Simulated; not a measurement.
CdIn$_{2}$S$_{4}$ (spinel, space group No. 227), the unnamed program at the PBEsol level (PAW). The conduction-band minimum lies at Γ, with 1 equivalent valley. Second derivatives d²E/dk² of the lowest band at one valley (eV·Å²), along Cartesian directions:

```
direction  d²E/dk²
---------  -------
[100]        68.42
[010]        68.42
[001]        68.42
[110]        68.37
[101]        68.37
[011]        68.37
```

Find the principal effective masses, the density-of-states mass and the conductivity mass.

Off-diagonal terms follow from H_xy = H[110] − (H_xx + H_yy)/2, and m*/mₑ = 7.620 eV·Å² over each eigenvalue: 0.11, 0.11, 0.11. One valley's DOS mass (m₁m₂m₃)^(1/3) = 0.11, conductivity mass 3/(Σ 1/mᵢ) = 0.11 mₑ.

What effective density of states Nc follows at 300 K for parabolic valleys?

Nc = 2.509e19 × 1 × (0.11)^(3/2) ≈ 9.2e17 cm⁻³.

Space group Fd-3m (spinel). The PBEsol relaxation kept the symmetry of its start. Scalar-relativistic: spin–orbit coupling is off unless named, which matters more the heavier the elements.

Potentials: the later of the program's two PAW sets.

Edges and masses are those of Kohn–Sham bands, whose gap is no quasiparticle gap.
